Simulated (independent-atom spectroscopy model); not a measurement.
## X-ray reflectivity of Ga₂O₃ / GaAs

Calculated: specular X-ray reflectivity by Parratt recursion with Névot-Croce roughness and Henke factors; no beam divergence or background; θ is the grazing angle of incidence, not 2θ. Photon energy 8047.8 eV; layers from the top.

```csv
layer,density (g/cm³),thickness (nm),roughness of its top (nm)
Ga₂O₃,5.39,36.5,0.64
GaAs,5.32,substrate,0.55
```

```
θ (°)  log₁₀ R
 0.08     0.00
 0.11    -0.01
 0.14    -0.01
 0.17    -0.01
  0.2    -0.01
 0.23    -0.02
 0.26    -0.03
 0.29    -0.04
 0.32    -0.20
 0.35    -0.80
 0.38    -1.09
 0.41    -1.36
 0.44    -1.47
 0.47    -1.74
  0.5    -1.86
 0.53    -1.94
 0.56    -2.15
 0.59    -2.28
 0.62    -2.31
 0.65    -2.45
 0.68    -2.62
 0.71    -2.66
 0.74    -2.71
 0.77    -2.88
  0.8    -2.99
 0.83    -3.00
 0.86    -3.08
 0.89    -3.24
 0.92    -3.31
 0.95    -3.31
 0.98    -3.42
 1.01    -3.57
 1.04    -3.60
 1.07    -3.61
  1.1    -3.73
 1.13    -3.87
 1.16    -3.88
 1.19    -3.90
 1.22    -4.03
 1.25    -4.16
```

The reflectivity stays below one half from 0.35° on. Away from its ends the grid shows no minima deeper than 0.02 in log₁₀ R, and log₁₀ R is -4.2 at 1.25°.
